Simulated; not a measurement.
# rocksalt-structured PaH

Level of theory: DFT, PBEsol, scalar-relativistic, collinear spin; plane waves to 420 eV with PAW datasets, 12×12×12 k-mesh, Gaussian smearing of 0.05 eV. The datasets are the program's generated set soft_2.

```
Pa H
1.0
     0.00000    2.42051    2.42051
     2.42051    0.00000    2.42051
     2.42051    2.42051    0.00000
Pa H
1 1
Direct
  0.50000 0.50000 0.50000
  0.00000 0.00000 0.00000
```

The cell came from substitution into a structure type; whether the compound takes it is for experiment to say.

Magnetic state: non-magnetic, site spin moments none.

The cell above was scaled in volume, its shape and atoms being fixed by the lattice's symmetry. Energies are counted from the cell above.

The cell is relaxed to zero pressure at this level.

| V (Å³/atom) | ΔE (meV/atom) | P from the stress (GPa) |
| --- | --- | --- |
| 13.614 | 7.60 | 4.55 |
| 13.898 | 1.77 | 2.12 |
| 14.181 | 0.00 | -0.10 |
| 14.465 | 1.95 | -2.13 |
| 14.749 | 7.32 | -4.00 |

Task: Do the energies and the pressures agree? Compare −ΔE/ΔV between neighbouring points (1 meV/Å³ = 0.1602 GPa) with the mean of their pressures.

Result: 
```json
{"interval (Å³/atom)": "13.61 to 13.90", "−ΔE/ΔV (GPa)": "3.3", "mean P (GPa)": "3.3"}
{"interval (Å³/atom)": "13.90 to 14.18", "−ΔE/ΔV (GPa)": "1.0", "mean P (GPa)": "1.0"}
{"interval (Å³/atom)": "14.18 to 14.46", "−ΔE/ΔV (GPa)": "-1.1", "mean P (GPa)": "-1.1"}
{"interval (Å³/atom)": "14.46 to 14.75", "−ΔE/ΔV (GPa)": "-3.0", "mean P (GPa)": "-3.1"}
```
They differ by 0.04 GPa at most.

Task: What do the two routes give for V0, B0 and B0′?

Result: A third-order Birch–Murnaghan fit of the energies: V0 = 14.17 Å³/atom, B0 = 105 GPa, B0′ = 3.2. A polynomial of P in ln V, with B = −dP/d ln V at P = 0: V0 = 14.17 Å³/atom, B0 = 106 GPa, B0′ = 3.4.

B0·V0 = 105.3 GPa × 14.17 Å³ = 9.31 eV/atom sets the scale: near the minimum ΔE ≈ ½ B0 V0 x², with x = V/V0 − 1, and a pressure of 1.1 GPa squeezes the volume by about 1 %. At the ends of the curve: x = −3.9 % predicts 7.2 meV/atom and the run gives 7.6; x = +4.1 % predicts 7.7 meV/atom and the run gives 7.3. The curve is steeper than the parabola on the compressed side and flatter on the expanded side: the bulk modulus rises with pressure.

No spin–orbit coupling, a notable omission for heavy elements. The starting moments died out; a magnetic state reached from other starts isn't excluded. The run is a metal.

Run times: 5 of the runs behind this (inputs of 2 atoms) needed 1.6 to 1.9 s of wall time each (median 1.9 s), on 4 threads (processor not recorded). The program was a development build.
